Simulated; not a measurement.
Unnamed-code input:

Unnamed-code input:
```yaml
crystal:
  lattice:
    - [4.0570814502, 0.0, 0.0]
    - [-2.0285407251, 3.5135356011, 0.0]
    - [0.0, 0.0, 5.5234910817]
  atoms:
    - { symbol: Sb, position: [0.3333333333, 0.6666666667, 0.25] }
    - { symbol: Sb, position: [0.6666666667, 0.3333333333, 0.75] }
    - { symbol: Pd, position: [0.0, 0.0, 0.0] }
    - { symbol: Pd, position: [0.0, 0.0, 0.5] }
kpoints:
  mp_grid: { grid: [12, 12, 8] }
basis: { xc_grid: 2 }
hamiltonian:
  xc: lda
  pseudopotentials: { kind: paw }
scf:
  occupations: { method: gaussian, width: 0.05 }
relax:
  f_tol: 0.002
  max_steps: 60
  cell: { stress_tol: 0.015 }
output: { eigenvalues: true }
```

Output (shortened):

```
Relaxation: its limit of steps is 60 (relax.max_steps)
Pseudopotentials: kind: paw
Pseudopotential: Sb, paw, valence charge 15
Pseudopotential: Pd, paw, valence charge 18
Functional definition: SPW92
Crystal: 4 atoms, lattice volume = 78.736 Å³
Basis set: ecut = 420 eV, 1519 PW (Γ), exchange–correlation on 60×60×80 points (8 copies of the dense FFT grid, shifted against one another)
Bands: 40, of which v1, the nominal top of the filled ones, is band 33 counted from 1 (32 counted from 0)
Symmetry: 24 space group operations
Space group: P63/mmc (ITA 194), of the structure as read, at distance tolerance 4.3e-5 Å
k-points: 95 of 1152
PAW frozen core: Sb, regenerated for the run's functional, and the local potential with it
PAW frozen core: Pd, regenerated for the run's functional, and the local potential with it
Initial wavefunctions: pseudopotential atomic-orbital guess
Eigensolver: davidson
Functional: x = slater, c = lda
all-band conjugate gradients solve this SCF's bands
SCF 1 converged in 6 iterations: F = -26362.664134 eV  dr2 = 3.64e-9
relax step   1: F+E_penalty+E_count = -26362.66413378 eV  Δ(F+E_penalty+E_count) = +0.000e0 eV  max|allowed force component| = 7.401e-17 eV/Å  Δτ_max = 0.0000 Å  P = -0.024 GPa  Ω = 78.736 Å³  (6 SCF iters, dr2 threshold 1.00e-7 eV, accepted)
density extrapolation: transplant  |δρ|_rms = 5.079e-2 e/Å³  SAD shift = 7.754e-4 e/Å³
Crystal: 4 atoms, lattice volume = 78.702 Å³
Initial density: handed on by an earlier stage of this run
Initial wavefunctions: those handed on with the density
SCF 2 converged in 4 iterations: F = -26362.664146 eV  dr2 = 1.22e-9
relax step   2: F+E_penalty+E_count = -26362.66414602 eV  Δ(F+E_penalty+E_count) = -1.223e-5 eV  max|allowed force component| = 5.551e-17 eV/Å  Δτ_max = 0.0000 Å  P = +0.033 GPa  Ω = 78.702 Å³  energy of the carried Pulay correction = +1.179e-5 eV  (4 SCF …
density extrapolation: transplant  |δρ|_rms = 5.081e-2 e/Å³  SAD shift = 3.825e-4 e/Å³
Crystal: 4 atoms, lattice volume = 78.723 Å³
SCF 3 converged in 4 iterations: F = -26362.664141 eV  dr2 = 1.67e-10
relax step   3: F+E_penalty+E_count = -26362.66414107 eV  Δ(F+E_penalty+E_count) = +4.946e-6 eV  max|allowed force component| = 2.220e-16 eV/Å  Δτ_max = 0.0000 Å  P = -0.002 GPa  Ω = 78.723 Å³  energy of the carried Pulay correction = +4.747e-6 eV  (4 SCF …
Crystal: 4 atoms, lattice volume = 78.723 Å³
Initial wavefunctions: pseudopotential atomic-orbital guess (no wavefunctions were taken with the density)
SCF 4 converged in 4 iterations: F = -26362.664136 eV  dr2 = 2.68e-12
relax step   4: F+E_penalty+E_count = -26362.66413610 eV  Δ(F+E_penalty+E_count) = +4.967e-6 eV  max|allowed force component| = 1.827e-16 eV/Å  Δτ_max = 0.0000 Å  P = -0.002 GPa  Ω = 78.723 Å³  stress off target by 4.37e-3 GPa  SCF on the basis re-selected at …
SCF converged after 4 iterations
Stability not checked: this state was not tested for a lower state beside it, because too few of the mixer's solves of this state at the end of the SCF gave a …
Free energy (F): -26362.664136 eV
Harris-Foulkes:  -26362.664136 eV  (|F-HF|=1.82e-11)
Internal energy: -26362.662407 eV  (E = F + TS)
E sigma→0 (E₀):  -26362.663272 eV
Entropy (-TS):   -0.001729 eV (-0.432 meV/atom)
Fermi energy:    15.540774 eV
--- Per-component energies (eV) ---
  E_band       = -638.914377
  E_kinetic    = 1451.879950
  E_local      = -7229.070640  (includes V_loc(G=0)·N_el)
  E_nonlocal   = 1181.152377
  E_hartree    = 3120.443625
  E_xc         = -614.717952
  E_vxc        = -622.212158  (∫ρ·V_xc dr)
  E_paw        = -16103.050503  (= ΣΔE_a)
  E_vpaw       = -1661.551585  (= ΣTr[D̂ρ^β])
  E_aug_tail   = 0.000383  (compensation charges beyond the density's cutoff)
  E_ewald      = -8171.778761
  E_core_change = 2.479115  (= ΣΔE_core)
  E_smearing   = -0.001729  (= −TS)
  E_closure    = 0.000000  (closes the sum)
  Σ components = -26362.664136   (vs F -26362.664136, Δ=0.00e0)
--- Forces (eV/Å), atoms counted from 1 ---
  atom   1  Sb     0.00000000     0.00000000     0.00000000
  atom   2  Sb     0.00000000     0.00000000     0.00000000
  atom   3  Pd     0.00000000     0.00000000     0.00000000
  atom   4  Pd     0.00000000     0.00000000     0.00000000
  max |Σ_I F_I| component: 9.25e-18 eV/Å
--- Stress (GPa, compression-positive) ---
       -0.000907       0.000000       0.000000
        0.000000      -0.000907       0.000000
        0.000000       0.000000      -0.004374
  P = ⅓ Tr σ = -0.0021 GPa (-0.021 kbar)
  The stress holds the Pulay correction. Without it, at fixed plane waves, as pw.x and ABINIT print it: P = -0.0560 GPa
  The stress includes an estimate of the error left by incomplete SCF convergence (largest component 0.0000 GPa).
--- Band table (eV; the first three rows and the last of 95) ---
  k-point 0: bands = ["-69.3100", "-69.2920", "-35.2088", "-35.1372", "-35.1372", "-35.1158", "-35.1158", "-34.9912", "-13.6807", "-13.6807", "-13.6555", "-13.6555", "-13.6549", "-13.6510", "-13.6498", "-13.6498", "-13.6427", "-13.6427", "3.1422", "6.6367", …
  k-point 1: bands = ["-69.3093", "-69.2927", "-35.2006", "-35.1364", "-35.1364", "-35.1166", "-35.1166", "-34.9996", "-13.6796", "-13.6796", "-13.6562", "-13.6562", "-13.6547", "-13.6512", "-13.6497", "-13.6497", "-13.6434", "-13.6434", "3.2179", "6.3011", …
  k-point 2: bands = ["-69.3074", "-69.2946", "-35.1772", "-35.1341", "-35.1341", "-35.1190", "-35.1190", "-35.0234", "-13.6765", "-13.6765", "-13.6581", "-13.6581", "-13.6542", "-13.6515", "-13.6493", "-13.6493", "-13.6449", "-13.6449", "3.4432", "5.6297", …
  k-point 94: bands = ["-69.3009", "-69.3009", "-35.1288", "-35.1288", "-35.1281", "-35.1281", "-35.1003", "-35.1003", "-13.6703", "-13.6703", "-13.6637", "-13.6637", "-13.6478", "-13.6478", "-13.6463", "-13.6463", "-13.6393", "-13.6393", "5.6419", "5.6419", …
  band table: 40 of 40 bands, residual norms ≤ 1.0e-3 eV
--- Relaxed structure (3 steps of the walk, 3 accepted, 1 SCFs on fresh bases) ---
  F+E_penalty+E_count = -26362.66413610 eV   max|allowed force component| = 1.827e-16 eV/Å   (the final SCF, on the basis selected at the relaxed cell)
to start a new deck from the relaxed geometry:
  cell:  # Å, volume = 78.7226 Å³
    - [4.056410476100829, 0.0, 0.0]
    - [-2.0282052380504143, 3.5129545204806467, 0.0]
    - [0.0, 0.0, 5.524398736693253]
  atoms:
    - { symbol: Sb, position: [0.3333333333333333, 0.6666666666666667, 0.25] }
    - { symbol: Sb, position: [0.6666666666666667, 0.3333333333333333, 0.75] }
    - { symbol: Pd, position: [0.0, 0.0, 0.0] }
    - { symbol: Pd, position: [0.0, 0.0, 0.5] }
```

Cost: about 50 core-seconds (a rough figure) on shared cores.

Space group P6_3/mmc (NiAs type). The first step of the workflow began from a Materials Project structure, measured or hypothetical; the Crystallography Open Database files this formula in space group No. 194, but the cells were not matched. Its standing as an ambient phase is unchecked. The cell was relaxed with LDA under the symmetry of its start; whether a distortion lowers the energy is not shown. No spin polarisation was allowed. Scalar-relativistic: spin–orbit coupling is off unless named, which matters more the heavier the elements.

Potentials: the later of the program's two PAW sets.

The unnamed code is a plane-wave DFT program.
